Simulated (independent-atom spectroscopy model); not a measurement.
**Angle-resolved photoemission from 2.7 nm CuO on Al₂O₃**

Simulated: angle-resolved photoelectron peak ratio of a uniform film on a substrate, with effective attenuation lengths from TPP-2M inelastic mean free paths (nominal band gaps) corrected for elastic scattering by the single-scattering albedo, Dirac-Hartree-Slater cross sections, magic-angle geometry in the dipole approximation. Angles are from the surface normal. Film CuO (6.29 g/cm³) on Al₂O₃ (3.95 g/cm³), photon energy 1486.7 eV, peaks Cu 2p3/2 (film) and Al 2s (substrate).

Attenuation lengths: 0.934 nm for the film peak in the film, 2.00 nm for the substrate peak in the film and 2.81 nm in the substrate.

The ratio is R = R∞·[1 − exp(−d/(L_f cos θ))]/exp(−d/(L_s cos θ)), with L_f and L_s the first two lengths and R∞ = 7.468 the ratio of the bulk signals, which holds the third.

```
emission angle (°)  film/substrate ratio
                 0                  27.3
                10                  27.9
                20                  30.0
                30                  34.3
                40                  42.6
                45                  49.7
                50                  60.5
                55                  78.3
```
